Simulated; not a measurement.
AlN:
```
CELL_PARAMETERS angstrom
      3.11361     0.00000     0.00000
     -1.55680     2.69646     0.00000
      0.00000     0.00000     4.98342
ATOMIC_POSITIONS crystal
  Al 0.66667 0.33333 0.49902
  Al 0.33333 0.66667 0.99902
  N  0.66667 0.33333 0.88098
  N  0.33333 0.66667 0.38098
```

x, y and z are the axes in which the lattice vectors are written.

**Question.** Give the high-frequency dielectric tensor and the Born effective charge tensors of the independent atoms from DFPT, plane-wave PAW PBEsol.

**Answer.** 
ε∞:
```
4.50  0.00  0.00
0.00  4.50  0.00
0.00  0.00  4.73
```
Z* of atom 1 (Al), rows: field, columns: displacement, in e:
```
2.53  0.00  0.00
0.00  2.53  0.00
0.00  0.00  2.69
```
Z* of atom 3 (N), rows: field, columns: displacement, in e:
```
-2.53   0.00   0.00
 0.00  -2.53   0.00
 0.00   0.00  -2.69
```

Space group P6_3mc (wurtzite). Symmetry was held in the PBEsol relaxation.

Potentials: the earlier of the program's two PAW sets. The files were generated under PBE; for other functionals the program regenerates the frozen cores, and for LDA and PBEsol the local potential too.
